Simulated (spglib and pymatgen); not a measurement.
```
CELL_PARAMETERS angstrom
      4.17735     0.00000     0.00000
     -2.08867     3.61769     0.00000
      0.00000     0.00000     6.61598
ATOMIC_POSITIONS crystal
  Y  0.00000 0.00000 0.00000
  Al 0.66667 0.33333 0.35735
  Al 0.33333 0.66667 0.64265
  Si 0.66667 0.33333 0.73819
  Si 0.33333 0.66667 0.26181
```

Question: Give the reciprocal lattice vectors (with 2π) and the volume of the Brillouin zone.

Answer: rows in 1/Å:
```
1.5041  0.8684  0.0000
0.0000  1.7368  0.0000
0.0000  0.0000  0.9497
```

Zone volume 2.481 Å⁻³.

Question: Reduce the Γ-centred 9×9×5 Monkhorst–Pack mesh by symmetry and time reversal: how many points are left?

Answer: 50 of 405.

The structure is the DFT-relaxed one (GGA, GGA+U or r2SCAN) of Materials Project entry mp-10435. Analysis: spglib and pymatgen, 0.01 Å.
